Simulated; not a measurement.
**How far is this TiGe6Mo2 from the hull?**

Computed with DFT PBE, scalar-relativistic, plane waves, PAW. All cells share a 420 eV cutoff and Γ-centred k meshes spaced at most about 0.3 Å⁻¹ (about 0.25 or finer for metals, 2π included). No spin polarisation.

Formation energies are uncorrected and refer to the elements' standard structures at the same level.

All energies are static (0 K, no zero-point motion).

The competitors are the elements and 12 reference phases of this chemical system (from databases or known types, among them Ge2Mo, Ge3Mo5, GeMo3, Ti3Ge, Ti5Ge3, Ti5Ge4, Ti6Ge5, TiGe), relaxed at the same level; other known phases may be missing.

The candidate was reached from: Ti/Mo ordered on a cell of Ge2Mo.

```
CELL_PARAMETERS angstrom
-1.67309 4.19759 5.01984
1.67309 -4.19759 5.01984
1.67309 4.19759 -5.01984
ATOMIC_POSITIONS crystal
Ti 0.00000 0.00000 0.00000
Ge 0.66178 0.00000 0.66178
Ge 0.99170 0.33023 0.66146
Ge 0.33123 0.66977 0.66146
Ge 0.33822 0.00000 0.33822
Ge 0.66877 0.33023 0.33854
Ge 0.00830 0.66977 0.33854
Mo 0.33337 0.33337 0.00000
Mo 0.66663 0.66663 0.00000
```

Q: Into what would it decompose?

A: Its formation energy is -0.203 eV/atom. The lowest competing mixture at this composition is this:

```csv
phase,space group,source,share of atoms,ΔE_f (eV/atom)
Ge2Mo,Pnma (No. 62),COD,0.6667,-0.162
TiGe2,Fddd (No. 70),COD,0.3333,-0.424
```

The mixture lies at -0.249 eV/atom, and the candidate lies 46 meV/atom above it. The candidate matches no cell in the subsets of the Crystallography Open Database and the Materials Project at hand. Such a margin is small enough for a metastable phase. Whether it is a true minimum wasn't tested by phonons.
